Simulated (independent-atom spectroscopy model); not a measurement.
**LaAl₂Cu₃: electron backscattering and penetration**

Material: LaAl₂Cu₃, density 6.325 g/cm³ (from a DFT-relaxed cell). Monte Carlo simulation with 6000 electron tracks, free-atom Dirac elastic cross sections and the Joy-Luo stopping power; no straggling, secondaries or channelling.

Beam tilt 30° from the normal.

| beam (keV) | backscatter coefficient | mean exit energy / beam energy | depth holding 99 % of tracks (nm) | median deposition depth (nm) | radius holding 90 % of exits (nm) |
| --- | --- | --- | --- | --- | --- |
| 15 | 0.37 | 0.72 | 880 | 260 | 530 |
| 20 | 0.38 | 0.72 | 1400 | 420 | 840 |
| 50 | 0.37 | 0.73 | 6700 | 2000 | 3900 |

Run: 3.0 s of CPU time on 1 thread of Intel(R) Xeon(R) Processor @ 2.60GHz (shared host), peak memory 0.87 GiB.
